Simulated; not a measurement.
# Calculated contact hyperfine fields for Li₆MnF₈

Cell: a computed structure from the Materials Project (it need not be an observed phase), taken as it stands.

Space group Fm-3m (No. 225); a = 8.4286 Å.

| site | Wyckoff | site symmetry | x | y | z |
| --- | --- | --- | --- | --- | --- |
| Li | 24d | m.mm | 0.2500 | 0.2500 | 0.5000 |
| Mn | 4a | m-3m | 0.0000 | 0.0000 | 0.0000 |
| F8 | 24e | 4m.m | 0.2467 | 0.5000 | 0.5000 |
| F12 | 8c | -43m | 0.2500 | 0.2500 | 0.2500 |

One atom of each set is listed; the run and its k-mesh use a cell of 15 atoms with edges of 5.96, 5.96, 5.96 Å.

Level of theory: DFT, PBE+U (U = 3.9 eV on Mn d), plane waves and PAW with frozen cores, scalar-relativistic, collinear spin, 420 eV cutoff, Γ-centred 5×5×5 k-points, Fermi–Dirac smearing 0.02 eV. Start moments as typed (μB): 5 on each Mn, none on the rest.

B_c = (2μ₀/3)μB(ρ↑ − ρ↓), with the spin density averaged over the Thomson radius around the nucleus, 7.77 T per e/Å³, positive along the up direction of the run. The valence column is what the valence and semicore waves of the PAW files give as listed; the rest comes from solving these waves and the inner shells again in each spin's potential.

**Question.** What moments and contact fields does each site carry?

**Answer.** The cell's net moment is 5.00 μB; the site moments, counted in spheres around the atoms, add up to 4.38 μB, and the difference lies between the spheres. One atom of each set is listed.

| site | m (μB) | B_c (T) | valence column (T) | rest (T) |
| --- | --- | --- | --- | --- |
| Li | 0.00 | 0.0 | 0.0 | 0.0 |
| Mn | 4.17 | -37.1 | 39.0 | -76.1 |
| F8 | 0.04 | 3.3 | 3.9 | -0.7 |
| F12 | 0.00 | 0.0 | 0.0 | 0.0 |

On Mn the field amounts to -8.9 T per μB of the site's moment: core polarisation sets it against the moment.

All moments on Mn are parallel here (one such atom a cell), as the cell imposes; many such compounds order antiparallel, where fields on atoms that lie between magnetic neighbours largely cancel. The magnetic order is the one that the run reached from its start moments, not necessarily the measured one. Semilocal functionals underestimate core polarisation, so for a given moment the contact field on a magnetic ion comes out too small, by up to a factor of two. Orbital and dipolar fields are left out; they are small for half-filled shells and for d³ or d⁸ ions in regular octahedra, but can rival the contact field on other open-shell ions.

The run took 18 s of wall time (18 s of CPU time) and 0.6 GiB at its peak, on 1 thread of Intel Xeon 6975P-C (Granite Rapids) (x86_64; 16 cores open to the job, memory cap 3.0 GiB, no GPU), a shared host with a load of 1.0 a core.
